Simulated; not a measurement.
Input file for the program:

Input:
```yaml
crystal:
  lattice:
    - [8.0566321346, 0.0, 0.0]
    - [-4.0283160673, 6.9772480975, 0.0]
    - [0.0, 0.0, 3.0845918575]
  atoms:
    - { symbol: Ge, position: [0.1694243646, 0.762828718, 0.25] }
    - { symbol: Ge, position: [0.237171282, 0.4065956466, 0.25] }
    - { symbol: Ge, position: [0.5934043534, 0.8305756354, 0.25] }
    - { symbol: Ge, position: [0.8305756354, 0.237171282, 0.75] }
    - { symbol: Ge, position: [0.762828718, 0.5934043534, 0.75] }
    - { symbol: Ge, position: [0.4065956466, 0.1694243646, 0.75] }
    - { symbol: N, position: [0.3303717652, 0.0257925669, 0.25] }
    - { symbol: N, position: [0.9742074331, 0.3045791983, 0.25] }
    - { symbol: N, position: [0.6954208017, 0.6696282348, 0.25] }
    - { symbol: N, position: [0.6696282348, 0.9742074331, 0.75] }
    - { symbol: N, position: [0.0257925669, 0.6954208017, 0.75] }
    - { symbol: N, position: [0.3045791983, 0.3303717652, 0.75] }
    - { symbol: N, position: [0.3333333333, 0.6666666667, 0.25] }
    - { symbol: N, position: [0.6666666667, 0.3333333333, 0.75] }
kpoints:
  mp_grid: { grid: [4, 4, 9] }
hamiltonian:
  xc: pbesol
  pseudopotentials: { kind: paw }
scf:
  occupations: { method: fixed }
dielectric: {}
```

Output (shortened):

```
Pseudopotential: Ge, paw, valence charge 14
Pseudopotential: N, paw, valence charge 5
Functional definition: PBEsol
Crystal: 14 atoms, lattice volume = 173.395 Å³
Basis set: ecut = 420 eV, 3377 PW (Γ), exchange–correlation on 108×108×48 points (8 copies of the dense FFT grid, shifted against one another)
Bands: 76, of which v1, the nominal top of the filled ones, is band 62 counted from 1 (61 counted from 0)
Symmetry: 12 space group operations
k-points: 74 of 144 (irreducible under 1 space group operation, time reversal used)
SCF iter   1: F=—  HF=-28550.988105 eV  |F-HF|=—  |Δ(HF+E_count)|=         —  Δρ=1.02e-2  dr2=1.74e-1  ethr=1.77e-3  ⟨swp⟩=5.0  Hψ=19424  notcnv=0  defer=851
preconditioner: auto → Resta (q_TF=auto, 2.580 Å⁻¹)
SCF iter   2: F=—  HF=-28550.934014 eV  |F-HF|=—  |Δ(HF+E_count)|=   5.41e-2  Δρ=1.54e-3  dr2=4.02e-3  ethr=1.40e-4  ⟨swp⟩=2.0  Hψ=8282  notcnv=0  defer=885
SCF iter   3: F=—  HF=-28550.933525 eV  |F-HF|=—  |Δ(HF+E_count)|=   4.89e-4  Δρ=7.39e-4  dr2=9.73e-4  ethr=3.24e-6  ⟨swp⟩=2.0  Hψ=9798  notcnv=0  defer=885
SCF iter   4: F=—  HF=-28550.933608 eV  |F-HF|=—  |Δ(HF+E_count)|=   8.29e-5  Δρ=2.75e-4  dr2=1.29e-4  ethr=7.84e-7  ⟨swp⟩=2.3  Hψ=7832  notcnv=0  defer=885
SCF iter   5: F=—  HF=-28550.933603 eV  |F-HF|=—  |Δ(HF+E_count)|=   5.00e-6  Δρ=7.63e-5  dr2=1.02e-5  ethr=1.04e-7  ⟨swp⟩=2.0  Hψ=9652  notcnv=0  defer=647
SCF iter   6: F=—  HF=-28550.933744 eV  |F-HF|=—  |Δ(HF+E_count)|=   1.41e-4  Δρ=5.13e-5  dr2=5.05e-6  ethr=8.20e-9  ⟨swp⟩=2.0  Hψ=7432  notcnv=0  defer=567
SCF iter   7: F=—  HF=-28550.933744 eV  |F-HF|=—  |Δ(HF+E_count)|=   3.79e-7  Δρ=9.81e-6  dr2=2.32e-7  ethr=4.07e-9  ⟨swp⟩=2.0  Hψ=7198  notcnv=0  defer=567
SCF iter   8: F=—  HF=-28550.933744 eV  |F-HF|=—  |Δ(HF+E_count)|=   4.44e-7  Δρ=2.76e-6  dr2=2.85e-8  ethr=1.87e-10  ⟨swp⟩=2.2  Hψ=7361  notcnv=0  defer=567
SCF iter  11: F=-28550.933744 eV  HF=-28550.933744 eV  |F-HF|=3.64e-12  |Δ(HF+E_count)|=  1.67e-10  Δρ=4.17e-8  dr2=2.41e-12  ethr=1.00e-12  ⟨swp⟩=10.8  Hψ=20219  notcnv=0
SCF 1 converged in 11 iterations: F = -28550.933744 eV  dr2 = 2.41e-12
NSCF: frozen V_eff on 6 k-points
DFPT response loops at Γ: preconditioner auto → Resta (q_TF=auto, 2.580 Å⁻¹)  ε∞=5.4 (no band partly filled) …
── the response to a field inside a basis, on 6×6×12 k-points: an SCF that follows is theirs, and a resumed run solves both again ──
Crystal: 14 atoms, lattice volume = 173.395 Å³
Bands: 63, of which v1, the nominal top of the filled ones, is band 62 counted from 1 (61 counted from 0)
k-points: 108 of 432 (irreducible under 4 space group operations)
SCF iter   1: F=—  HF=-28550.425932 eV  |F-HF|=—  |Δ(HF+E_count)|=         —  Δρ=8.09e-4  dr2=2.47e-4  ethr=1.00e-1
preconditioner: auto → Resta (q_TF=auto, 2.580 Å⁻¹)
SCF iter   2: F=—  HF=-28550.425953 eV  |F-HF|=—  |Δ(HF+E_count)|=   2.13e-5  Δρ=4.09e-4  dr2=5.67e-5  ethr=1.99e-7
SCF iter   3: F=—  HF=-28550.425987 eV  |F-HF|=—  |Δ(HF+E_count)|=   3.44e-5  Δρ=1.48e-4  dr2=8.49e-6  ethr=4.58e-8
SCF iter   4: F=—  HF=-28550.425994 eV  |F-HF|=—  |Δ(HF+E_count)|=   6.72e-6  Δρ=1.27e-5  dr2=4.06e-7  ethr=6.85e-9
SCF iter   5: F=-28550.425995 eV  HF=-28550.425995 eV  |F-HF|=2.37e-9  |Δ(HF+E_count)|=   5.17e-7  Δρ=6.67e-6  dr2=9.12e-8  ethr=3.28e-10
SCF 1 converged in 5 iterations: F = -28550.425995 eV  dr2 = 9.12e-8
DFPT response loops at Γ: preconditioner auto → Resta (q_TF=auto, 2.580 Å⁻¹)  ε∞=5.1 (no band partly filled) …
SCF converged after 11 iterations
Free energy (F): -28550.933744 eV
Harris-Foulkes:  -28550.933744 eV  (|F-HF|=3.64e-12)
Internal energy: -28550.933744 eV  (E = F + TS)
E sigma→0 (E₀):  -28550.933744 eV
Fermi energy:    8.739236 eV
--- Per-component energies (eV) ---
  E_band       = -821.238430
  E_kinetic    = 1723.008645
  E_local      = -16772.399264  (includes V_loc(G=0)·N_el)
  E_nonlocal   = 2919.561484
  E_hartree    = 7192.677643
  E_xc         = -922.420853
  E_vxc        = -993.135724  (∫ρ·V_xc dr)
  E_paw        = -12885.764148  (= ΣΔE_a)
  E_vpaw       = -2083.631182  (= ΣTr[D̂ρ^β])
  E_aug_tail   = 0.002241  (compensation charges beyond the density's cutoff)
  E_ewald      = -9811.331899
  E_core_change = 5.732408  (= ΣΔE_core)
  E_smearing   =  0.000000  (= −TS)
  E_closure    =  0.000000  (closes the sum)
  Σ components = -28550.933744   (vs F -28550.933744, Δ=0.00e0)
  [band-id]    e_kinetic+e_local+e_nonlocal+2·e_hartree+e_vxc+e_vpaw+e_augmentation_tail = -821.238516   (vs E_band -821.238430, Δ=-8.57e-5)
--- Band table (eV; the first three rows and the last of 74) ---
  k-point 0: bands = ["-15.7826", "-15.7545", "-15.7545", "-15.7531", "-15.7148", "-15.7148", "-15.7088", "-15.6770", "-15.6504", "-15.6374", "-15.6374", "-15.6263", "-15.6263", "-15.6232", "-15.6232", "-15.6097", "-15.6097", "-15.5992", "-15.5482", …
  k-point 1: bands = ["-15.7726", "-15.7474", "-15.7472", "-15.7472", "-15.7089", "-15.7069", "-15.7069", "-15.6711", "-15.6541", "-15.6462", "-15.6462", "-15.6240", "-15.6240", "-15.6143", "-15.6143", "-15.6109", "-15.6109", "-15.6009", "-15.5479", …
  k-point 2: bands = ["-15.7528", "-15.7397", "-15.7356", "-15.7356", "-15.7067", "-15.7035", "-15.7035", "-15.6655", "-15.6471", "-15.6421", "-15.6421", "-15.6151", "-15.6151", "-15.6101", "-15.6101", "-15.6028", "-15.6028", "-15.6020", "-15.5472", …
  k-point 73: bands = ["-15.7482", "-15.7478", "-15.7387", "-15.7366", "-15.7328", "-15.7319", "-15.6762", "-15.6734", "-15.6124", "-15.6120", "-15.6084", "-15.6077", "-15.5968", "-15.5968", "-15.5802", "-15.5798", "-15.5766", "-15.5765", "-15.5498", …
--- Dielectric response (ions clamped): 3 representative field directions + reference, inside a basis on a mesh of 432 k-points (Σ response iterations 18) ---
  ε∞ (high-frequency dielectric tensor):
        5.145156     0.000000     0.000000
        0.000000     5.145156     0.000000
        0.000000     0.000000     5.263892
  Born effective charges Z* (e; rows j = field, columns β = displacement):
    site 0:
         3.19615    0.02930    0.00000
         0.01481    3.62202    0.00000
         0.00000    0.00000    3.39897
    site 1:
         3.53466    0.18063    0.00000
         0.16613    3.28351    0.00000
         0.00000    0.00000    3.39897
    site 2:
         3.49645   -0.18819    0.00000
        -0.20268    3.32172    0.00000
         0.00000    0.00000    3.39897
    site 3:
         3.19615    0.02930    0.00000
         0.01481    3.62202    0.00000
         0.00000    0.00000    3.39897
    site 4:
         3.53466    0.18063    0.00000
         0.16613    3.28351    0.00000
         0.00000    0.00000    3.39897
    site 5:
         3.49645   -0.18819    0.00000
        -0.20268    3.32172    0.00000
         0.00000    0.00000    3.39897
    site 6:
        -1.51342   -0.03652    0.00000
        -0.00789   -3.29602    0.00000
         0.00000    0.00000   -2.87053
    site 7:
        -2.86960   -0.77511    0.00000
        -0.74647   -1.93984    0.00000
         0.00000    0.00000   -2.87053
    site 8:
        -2.83114    0.76867    0.00000
         0.79731   -1.97830    0.00000
         0.00000    0.00000   -2.87053
    site 9:
        -1.51342   -0.03652    0.00000
        -0.00789   -3.29602    0.00000
         0.00000    0.00000   -2.87053
    site 10:
        -2.86960   -0.77511    0.00000
        -0.74647   -1.93984    0.00000
         0.00000    0.00000   -2.87053
    site 11:
        -2.83114    0.76867    0.00000
         0.79731   -1.97830    0.00000
         0.00000    0.00000   -2.87053
    site 12:
        -3.01309    0.02122    0.00000
        -0.02122   -3.01309    0.00000
         0.00000    0.00000   -1.58532
    site 13:
        -3.01309    0.02122    0.00000
        -0.02122   -3.01309    0.00000
         0.00000    0.00000   -1.58532
  Z* charge neutrality: 4.430e-2 e pre-enforcement
  solved inside a basis spanned on kpoints, on 6×6×12 k-points, taken by the longest dipole's decay: ε∞ is read to err by 3.8e-2, Z* by 9.5e-2 e (field_mesh …
```

Cost: about 14 core-minutes (a rough figure) on shared cores.

Space group P6_3/m. The cell was relaxed with PBEsol under the symmetry of its start. Spin–orbit coupling is left out wherever it is not named.

Potentials: the later of the program's two PAW sets.

The program is a plane-wave DFT code.
